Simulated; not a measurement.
Here is the system:

ZrN (NiAs type, P6_3/mmc), a = 3.163 Å, b = 3.163 Å, c = 5.439 Å, α = 90.00°, β = 90.00°, γ = 120.00°.

This is the PBEsol-relaxed structure.

### Question
All from PBEsol in a plane-wave PAW code, unless another level is named. Predict the electronic character.

### Answer
metallic (no gap).

### Question
And the density of states at the Fermi level?

### Answer
0.26 states/eV per atom (mean over ±0.08 eV).

### Question
And the formation energy from the elements (no fitted shifts)?

### Answer
-1.88 eV/atom.

### Question
Give the gap with spin–orbit coupling.

### Answer
none (metallic).

The workflow started from a Materials Project entry (that database holds measured and hypothetical structures alike); the Crystallography Open Database copy checked does not list it. It is not the phase usual at ambient conditions (space group No. 225). The cell was relaxed with PBEsol under the symmetry of its start; its stability against distortions is not shown here. The run is not spin-polarised. The references are the lowest solids computed at this level, not always the standard phases (solids in place of the gases). Spin–orbit coupling is left out wherever it is not named.

Potentials: the later of the program's two PAW sets.
